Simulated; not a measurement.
CdIn$_{2}$O$_{4}$ (spinel, Fd-3m) under volume change, r²SCAN in a plane-wave PAW code, atoms relaxed at each volume in a fixed cubic cell.

```csv
V (Å³/atom),E − E(relaxed) (meV/atom),P (GPa),gap on the k-mesh (eV)
12.658,61.9,17.30,1.97
13.075,25.9,10.53,1.83
13.492,6.1,4.82,1.70
13.909,0.0,0.00,1.57
14.327,___,___,___
14.744,___,___,___
15.161,44.1,-10.40,1.20
```

Question: Complete the blanks.

Answer: 
- 14.327, E − E(relaxed) (meV/atom): 5.5
- 14.327, P (GPa): -4.07
- 14.327, gap on the k-mesh (eV): 1.44
- 14.744, E − E(relaxed) (meV/atom): 20.7
- 14.744, P (GPa): -7.51
- 14.744, gap on the k-mesh (eV): 1.32

Question: What does a third-order Birch–Murnaghan fit give for V₀, B₀ and B′?

Answer: V₀ = 13.91 Å³/atom, B₀ = 147 GPa, B′ = 4.6.

Question: How does the gap respond to pressure near equilibrium?

Answer: dE_g/d ln V ≈ -4.3 eV, so dE_g/dP = −(dE_g/d ln V)/B₀ ≈ 29 meV/GPa (for the gap sampled on this mesh).

Symmetry was held in the r²SCAN relaxation. Scalar-relativistic: spin–orbit coupling is off unless named, which matters more the heavier the elements.

Potentials: the later of the program's two PAW sets.
